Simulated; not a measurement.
An input:

Input:
```yaml
crystal:
  lattice:
    - [-1.4022463845, 1.4022463845, 1.4022463845]
    - [1.4022463845, -1.4022463845, 1.4022463845]
    - [1.4022463845, 1.4022463845, -1.4022463845]
  atoms:
    - { symbol: Fe, position: [0.0, 0.0, 0.0], spin: 2.17 }
kpoints:
  mp_grid: { grid: [20, 20, 20] }
  band_path:
    path:
      - [[0.0, 0.0, 0.0], [0.5, -0.5, 0.5], [0.0, 0.0, 0.5], [0.0, 0.0, 0.0], [0.25, 0.25, 0.25], [0.5, -0.5, 0.5]]  # Γ-H-N-Γ-P-H
      - [[0.25, 0.25, 0.25], [0.0, 0.0, 0.5]]  # P-N
    npoints: 18
basis: { xc_grid: 2 }
hamiltonian:
  xc: pbe
  dispersion: d3bj
  pseudopotentials: { paw: { folder: ./paw }, kind: paw }
magnetization: { spin_polarized: true }
scf:
  n_extra_bands: 10
  convergence: { dr2_threshold: 0.0000000001 }
  occupations: { method: gaussian, width: 0.1 }
checkpoint: { write: metal.run }
output:
  forces: true
  stress: true
  eigenvalues: true
  cutoff_correction: 700 eV
  dos:
    e_range: [-15.0, 12.0]
    de: 0.05
    nscf_kmesh: { grid: [31, 31, 31] }
    projected: { site_lists: { cell: [Fe] } }
```

Problem. How many symmetry operations and irreducible k-points will the run report?

Solution. 48 operations, 256 of 8000 k-points.

Problem. With a cutoff of 420 eV, how many plane waves at Γ?

Solution. 201.

It took about 28 core-seconds (a rough figure) on shared server cores.

Space group Im-3m (bcc (W type)). Symmetry was held in the PBE+D3(BJ) relaxation. Magnetic state: ferromagnetic, chosen from 3 collinear starts compared on coarse meshes (ties went to the first, and starts can fall back to one state), not a proven ground state. Textbook magnetic order: ferromagnetic. The pairwise dispersion correction was not fitted to metals.

Potentials: the earlier of the program's two PAW sets.

The program is a plane-wave DFT code.
